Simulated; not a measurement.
ZnO:
```
ZnO
1.0
    0.00000     2.13370     2.13370
    2.13370     0.00000     2.13370
    2.13370     2.13370     0.00000
Zn O
1 1
Direct
  0.50000   0.50000   0.50000
  0.00000   0.00000   0.00000
```

Relaxed with r²SCAN. Special points in fractions of this cell's reciprocal vectors: Γ (0.000, 0.000, 0.000); X (0.500, 0.000, 0.500); U (0.625, 0.250, 0.625); K (0.375, 0.375, 0.750); L (0.500, 0.500, 0.500); W (0.500, 0.250, 0.750).

List the band energies nearest the valence-band maximum at these points for the unnamed program at the r²SCAN level (PAW).

In eV from the valence-band maximum; about four levels below and three above (degenerate sets whole), none deeper than 8.9 eV; … stands for higher levels left out; points with the same levels are listed once.

```json
[
 {"k": "Γ", "below": "-4.75 -4.75 -1.44 -1.44 -1.44", "above": "…"},
 {"k": "X", "below": "-4.43 -4.43 -4.12 -2.89 -2.89", "above": "…"},
 {"k": "U", "below": "-4.49 -3.76 -3.14 -1.49", "above": "…"},
 {"k": "L", "below": "-4.54 -4.54 -3.67 0.00 0.00", "above": "…"},
 {"k": "W", "below": "-4.23 -3.50 -3.50 -2.10", "above": "…"}
]
```

Space group Fm-3m (rock salt). This is a known high-pressure phase of the composition, computed here at zero pressure and temperature. The r²SCAN relaxation kept the symmetry of its start; phonons on a q-mesh show no instability.

Potentials: the later of the program's two PAW sets.
